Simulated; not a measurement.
**CmP (zincblende structure)**

Method: r²SCAN, scalar-relativistic; collinear spin; PAW, 500 eV, 6×6×6 k-mesh, Gaussian smearing of 0.05 eV. The datasets are the program's generated set soft_2.

```xyz
2
Lattice="0.0000 3.1956 3.1956 3.1956 0.0000 3.1956 3.1956 3.1956 0.0000" Properties=species:S:1:pos:R:3 pbc="T T T"
Cm    0.0000    0.0000    0.0000
P     1.5978    1.5978    1.5978
```

This is a trial structure: such lanthanide and actinide compounds mostly take the rock-salt structure.

Magnetic state: ferromagnetic, site spin moments Cm 6.72; P -0.08 μB.

The run above is the reference. The same cell was run again with other input settings; several of them aren't fit for production, so the rows show the settings' effect and aren't properties of the material.

```tsv
keys changed	outcome	ΔE (meV/atom)	P (GPa)	gap on the mesh (eV)	cell moment (μB)	largest force component (eV/Å)	SCF iterations	rough core-seconds	new warnings
none (reference)	converged	0.0	0.0	1.35	7.00	0.000	–	–	–
kpoints.mp_grid.grid: [6, 6, 6] → [3, 3, 3]	converged	7.0	0.1	1.93	7.00	0.000	12	6	–
hamiltonian.hubbard: {"sites": [{"species": "Cm", "l": "f", "u_eff": 8.0}], "double_counting": "amf"}	converged	–	0.0	1.35	7.00	0.000	15	21	–
basis.ecutwfc: 500 → "250 eV"; scf.algorithm: "direct_min"	converged	1454.4	0.0	1.44	7.00	0.000	9	15	cutoff below recommended
accuracy: "high"	converged	0.0	0.0	1.35	7.00	0.000	16	21	–
scf.initial_density.chi_scale: 0.1	converged	0.0	0.0	1.35	7.00	0.000	12	14	–
```

ΔE is the energy with the smearing extrapolated to zero. It is left out where the change alters the Hamiltonian or the spin treatment. The varied runs start from atomic densities (corrected by the program's trained start where that serves), with the default search for lower states unless a row changes it, while the reference went on from a saved state, so a magnet may end in another state whatever the setting.

Task: What happens with these changes: basis.ecutwfc: 500 → "58.8 Ry"; scf.occupations.width: 0.05 → 0.15; scf.lower_state_search: "standard"?

Result: outcome converged, ΔE (meV/atom) -1.9, P (GPa) 0.0, gap on the mesh (eV) 1.35, cell moment (μB) 7.00, largest force component (eV/Å) 0.000, SCF iterations 12, rough core-seconds 24.

Task: What happens with these changes: scf.initial_density.chi_scale: 0.3; kpoints.mp_grid.grid: [6, 6, 6] → [9, 9, 9]?

Result: outcome converged, ΔE (meV/atom) 0.1, P (GPa) 0.0, gap on the mesh (eV) 1.45, cell moment (μB) 7.00, largest force component (eV/Å) 0.000, SCF iterations 13, rough core-seconds 26.

Around-mean-field double counting counts from each spin's mean occupation, so it hardly shifts a half-filled, fully polarised shell: those rows don't show that a U is idle.

2 further runs (cut off, refused for memory, with changed atoms or starts, or in doubt) are left out.

Of the reference: Semilocal functionals without a U place occupied f levels too high and empty ones too low, so gaps that touch them come out too small. Spin–orbit coupling, which matters for such heavy elements, is left out. The run wasn't fully tested for a lower electronic state. Site moments are of spin, integrated over atomic spheres.

Hardware used for the timed runs behind this: 2 threads of Arm Neoverse V2. The hosts were shared, and the program was a development build.
